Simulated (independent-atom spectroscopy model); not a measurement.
**X-ray reflectivity of SrTiO₃ / GaN**

Calculated: specular X-ray reflectivity by Parratt recursion with Névot-Croce roughness and Henke factors; no beam divergence or background; θ is the grazing angle of incidence, not 2θ. Photon energy 8047.8 eV; layers from the top.

```csv
layer,density (g/cm³),thickness (nm),roughness of its top (nm)
SrTiO₃,5.06,13.2,0.33
GaN,6.15,substrate,0.9
```

(θ (°), log₁₀ R): (0.100, -0.01), (0.150, -0.02), (0.200, -0.03), (0.250, -0.05), (0.300, -0.10), (0.350, -1.38), (0.400, -1.23), (0.450, -1.43), (0.500, -1.77), (0.550, -2.15), (0.600, -2.37), (0.650, -2.41), (0.700, -2.46), (0.750, -2.60), (0.800, -2.80), (0.850, -3.02), (0.900, -3.15), (0.950, -3.19), (1.000, -3.22), (1.050, -3.30), (1.100, -3.44), (1.150, -3.59), (1.200, -3.70), (1.250, -3.76), (1.300, -3.80), (1.350, -3.85), (1.400, -3.94), (1.450, -4.05), (1.500, -4.15), (1.550, -4.22), (1.600, -4.27), (1.650, -4.32), (1.700, -4.38), (1.750, -4.46), (1.800, -4.55), (1.850, -4.62), (1.900, -4.68), (1.950, -4.73), (2.000, -4.79), (2.050, -4.85), (2.100, -4.92), (2.150, -4.99), (2.200, -5.05), (2.250, -5.11), (2.300, -5.16), (2.350, -5.22), (2.400, -5.28), (2.450, -5.34), (2.500, -5.41), (2.550, -5.46), (2.600, -5.52), (2.650, -5.58), (2.700, -5.64), (2.750, -5.70), (2.800, -5.75), (2.850, -5.81), (2.900, -5.87), (2.950, -5.93), (3.000, -5.98), (3.050, -6.04)

The reflectivity stays below one half from 0.35° on. Away from its ends the grid shows 1 minimum deeper than 0.02 in log₁₀ R, and log₁₀ R is -6.0 at 3.05°.
